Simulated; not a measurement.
Ag:
```
Ag
1.0
    0.00000     3.77133     3.77133
    3.77133     0.00000     3.77133
    3.77133     3.77133     0.00000
Ag
6
Direct
  0.75000   0.75000   0.75000
  0.50000   0.50000   0.50000
  0.12500   0.62500   0.12500
  0.12500   0.12500   0.12500
  0.62500   0.12500   0.12500
  0.12500   0.12500   0.62500
```

Relaxed with PBEsol. Special points in fractions of this cell's reciprocal vectors: Γ (0.000, 0.000, 0.000); X (0.500, 0.000, 0.500); U (0.625, 0.250, 0.625); K (0.375, 0.375, 0.750); L (0.500, 0.500, 0.500); W (0.500, 0.250, 0.750).

### Question
List the band energies nearest the Fermi level at these points for PBEsol (plane waves, PAW).

### Answer
In eV from the Fermi level; about four levels below and three above (degenerate sets whole), none deeper than 8.9 eV; points with the same levels are listed once.

```tsv
k	below	above
Γ	-2.92 -2.92 -2.21 -2.21 -2.21	0.42 1.91 1.91 1.91
X	-3.09 -3.09 -2.74 -2.74	0.19 0.19 0.58 0.58
U	-2.91 -2.49 -2.43 -2.03	0.52 0.69 3.69
L	-3.06 -3.06 -2.87 -2.87 -2.21	0.72 1.59 1.59
W	-2.13 -2.13 -1.76 -1.76	3.45 3.45 4.65 4.65
```

Space group Fd-3m. The start of the workflow was typed in or built on a structure type; neither database checked (COD, Materials Project) lists it. It is not the phase usual at ambient conditions (space group No. 225). The PBEsol relaxation kept the symmetry of its start. At this level the phase is dynamically unstable (imaginary phonons). No spin polarisation was allowed. Spin–orbit coupling is left out wherever it is not named.

Potentials: the earlier of the program's two PAW sets. The files were generated under PBE; for other functionals the program regenerates the frozen cores, and for LDA and PBEsol the local potential too.
